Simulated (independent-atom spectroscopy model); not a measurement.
**Ion backscattering of Zn₂PtO₄**

Material: Zn₂PtO₄, density 8.242 g/cm³ (from a DFT-relaxed cell). Simulated ion backscattering from a thin film (Rutherford cross sections with L'Ecuyer screening, mean atomic weights, no energy loss or resonances); ideal resolution, and atoms about as light as the ion give no peak.

Conditions: 0.2 MeV ¹H ions, scattering angle 160°.

```csv
energy (keV),assignment,relative intensity,kinematic factor,cross section (b/sr)
156.6,O,4.5,0.7830,2.18
188.4,Zn,31.5,0.9420,30.3
196.0,Pt,100.0,0.9802,192
```

Problem. How do the shares of the listed intensity compare with the atomic fractions?

Solution. Pt: 73.5 % of the intensity, 14.3 % of the atoms; Zn: 23.1 % of the intensity, 28.6 % of the atoms; O: 3.3 % of the intensity, 57.1 % of the atoms. The Rutherford cross section grows roughly as Z².
